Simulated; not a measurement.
Q: SrTiO3 in space group I4/mcm (No. 140; Sr on 4b, Ti on 4c, O on 8h, O on 4a) is relaxed with DFT-r²SCAN with PAW potentials. What lattice parameters of the conventional cell result?

A: a = 5.518 Å, c = 7.827 Å.

Q: Give the free coordinates with the occupied sites.

A: In one choice of origin and axes:

```tsv
atom	site	symmetry	x	y	z
Sr	4b	-42m	0.0000	0.5000	0.2500
Ti	4c	4/m..	0.0000	0.0000	0.0000
O	8h	m.2m	0.2332	0.2668	0.0000
O	4a	422	0.0000	0.0000	0.2500
```

Q: Is it a metal or does it have a gap at this level?

A: A gap of 2.31 eV, direct.

The workflow started from a Materials Project entry (that database holds measured and hypothetical structures alike); the Crystallography Open Database files this formula in space group No. 140, but the cells were not matched. It is not the phase usual at ambient conditions (space group No. 221). The r²SCAN relaxation kept the symmetry of its start; its stability against distortions is not shown here. No spin polarisation was allowed. Scalar-relativistic: spin–orbit coupling is off unless named, which matters more the heavier the elements.

Potentials: the later of the program's two PAW sets.
